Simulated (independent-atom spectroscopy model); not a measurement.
# X-ray reflectivity of B₄C / Ir / GaAs

Model calculation of the specular X-ray reflectivity by Parratt recursion with Névot-Croce roughness and Henke factors; no beam divergence or background; θ is the grazing angle of incidence, not 2θ. Photon energy 8047.8 eV; layers from the top.

| layer | density (g/cm³) | thickness (nm) | roughness of its top (nm) |
| --- | --- | --- | --- |
| B₄C | 2.19 | 47 | 0.58 |
| Ir | 22.01 | 23.7 | 0.22 |
| GaAs | 5.32 | substrate | 0.49 |

(θ (°), log₁₀ R): (0.060, 0.00), (0.070, 0.00), (0.080, 0.00), (0.090, 0.00), (0.100, 0.00), (0.110, 0.00), (0.120, 0.00), (0.130, 0.00), (0.140, 0.00), (0.150, 0.00), (0.160, 0.00), (0.170, 0.00), (0.180, 0.00), (0.190, 0.00), (0.200, 0.00), (0.210, -0.01), (0.220, -0.02), (0.230, -0.05), (0.240, -0.02), (0.250, -0.02), (0.260, -0.03), (0.270, -0.06), (0.280, -0.05), (0.290, -0.04), (0.300, -0.03), (0.310, -0.04), (0.320, -0.05), (0.330, -0.06), (0.340, -0.07), (0.350, -0.07), (0.360, -0.06), (0.370, -0.06), (0.380, -0.06), (0.390, -0.07), (0.400, -0.08), (0.410, -0.09), (0.420, -0.09), (0.430, -0.09), (0.440, -0.09), (0.450, -0.09), (0.460, -0.10), (0.470, -0.11), (0.480, -0.13), (0.490, -0.14), (0.500, -0.14), (0.510, -0.14), (0.520, -0.15), (0.530, -0.16), (0.540, -0.18), (0.550, -0.21)

Away from its ends the grid shows 2 minima deeper than 0.02 in log₁₀ R, and log₁₀ R is -0.2 at 0.55°.
